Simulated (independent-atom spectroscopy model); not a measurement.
Li₂ZnCl₄: photoelectron survey

Material: Li₂ZnCl₄, density 2.652 g/cm³ (from a cell in the Crystallography Open Database). Peak areas are calculated for a homogeneous solid (computed cross sections, dipole angular factors, TPP-2M paths, tabulated binding energies of the elements, no chemical shifts). The TPP-2M gap parameter is set to 0, which shortens the paths if the solid is an insulator. Listed are full shells bound by more than 14 eV, with kinetic energy above 150 eV and area above 1 % of the strongest (a doublet is listed only if both partners pass the cuts on binding and kinetic energy, and then whole if its stronger partner passes 1 %); Auger lines and the 2s levels of N, O and F are left out, and shallow levels are bands in real solids.

Conditions: photon energy 1253.6 eV, 45° between source and analyser.

```
binding energy (eV)  assignment  relative intensity
               18.0       Cl 3s                10.5
               54.7       Li 1s                 1.9
               88.6    Zn 3p3/2                28.5
               91.4    Zn 3p1/2                14.8
              139.8       Zn 3s                13.2
              200.0    Cl 2p3/2                99.6
              202.0    Cl 2p1/2                50.9
              270.0       Cl 2s                81.6
             1021.8    Zn 2p3/2               100.0
             1044.9    Zn 2p1/2                48.5
```

Q: How do the shares of the listed intensity compare with the atomic fractions?

A: Cl: 54.0 % of the intensity, 57.1 % of the atoms; Zn: 45.6 % of the intensity, 14.3 % of the atoms; Li: 0.4 % of the intensity, 28.6 % of the atoms. Subshell cross sections and mean free paths differ from peak to peak.
